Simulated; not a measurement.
MoN:
```cif
data_Mo8N8
_chemical_formula_sum 'Mo8 N8'
_space_group_name_H-M_alt 'P63mc'
_space_group_IT_number 186
_space_group_name_Hall 'P 6c -2c'
_cell_length_a 5.68682
_cell_length_b 5.68682
_cell_length_c 5.61410
_cell_angle_alpha 90.000
_cell_angle_beta 90.000
_cell_angle_gamma 120.000
loop_
_atom_site_label
_atom_site_type_symbol
_atom_site_symmetry_multiplicity
_atom_site_Wyckoff_symbol
_atom_site_fract_x
_atom_site_fract_y
_atom_site_fract_z
_atom_site_occupancy
Mo1 Mo 6 c 0.51044 0.02087 0.49251 1
Mo2 Mo 2 a 0.00000 0.00000 0.48568 1
N1 N 6 c 0.16659 0.33318 0.24715 1
N2 N 2 b 0.66667 0.33333 0.22237 1
```

Relaxed at zero pressure with the unnamed program at the PBEsol level (PAW).

Problem. The volume is raised by 3 % and shape and atoms relax at that volume. What pressure results, and how do the axes share the change?

Solution. -9.9 GPa; a 1.2 %, b 1.2 %, c 0.6 %; the energy rises by 9 meV/atom.

Problem. Give the new structure.

Solution. 
Space group P6₃mc (No. 186); a = b = 5.754 Å, c = 5.649 Å, α = β = 90.00°, γ = 120.00°

```csv
atom,site,symmetry,x,y,z
Mo,6c,.m.,0.5117,0.0234,0.4930
Mo,2a,3m.,0.0000,0.0000,0.4841
N,6c,.m.,0.1665,0.3330,0.2472
N,2b,3m.,0.6667,0.3333,0.2222
```

The phase is kept; no other phase was compared at this pressure.

Space group P6_3mc. The first step of the workflow began from a Materials Project structure, measured or hypothetical; the Crystallography Open Database files this formula in space group No. 186, but the cells were not matched. Whether it is the stable phase at ambient conditions was not checked. The PBEsol relaxation kept the symmetry of its start; whether a distortion lowers the energy is not shown. The run is not spin-polarised.

Potentials: the later of the program's two PAW sets.
